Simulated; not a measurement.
Computed with an electronic-structure code (plane waves, PAW, 420 eV cutoff): PBEsol, scalar-relativistic, collinear spin, 8×8×8 k-mesh, Gaussian smearing of 0.05 eV; PAW files: the program's generated set soft_2.

The calculation on X3Sb, where X is one element, gave:

```json
{
  "Space group": "Pm-3m (No. 221)",
  "Conventional cell": "a = 4.533 Å, b = 4.533 Å, c = 4.533 Å, α = 90.00°, β = 90.00°, γ = 90.00°",
  "Volume": "23.29 Å³/atom",
  "Band gap": "zero (metallic)",
  "Density of states at the Fermi level": "about 2 states/(eV·atom)",
  "Magnetic state": "non-magnetic (the starting moments died out)",
  "Site spin moments": "none",
  "f electrons (orthogonalised atomic orbitals)": "X 1.83",
  "Formation energy from the elements (0 K, uncorrected)": "-0.38 eV/atom"
}
```

Sites: X on 3c, Sb on 1a.

Which element is X?
A. Ac
B. Bi
C. Pa
D. Th

C. X is Pa, so the compound is Pa3Sb.

The chain of runs began from a structure of the Materials Project database, expanded in volume; all values here are this work's own. Such entries can be computed or ordered models and not known phases.

Scalar-relativistic only: spin–orbit splittings of the heavy atoms' levels are missing. The starting moments died out; a magnetic state reached from other starts isn't excluded.

Time and hardware: the run behind this (4 atoms in its input, 2 SCF iterations) took 33 s (wall time) on 4 threads (processor not recorded). The program was a development build.
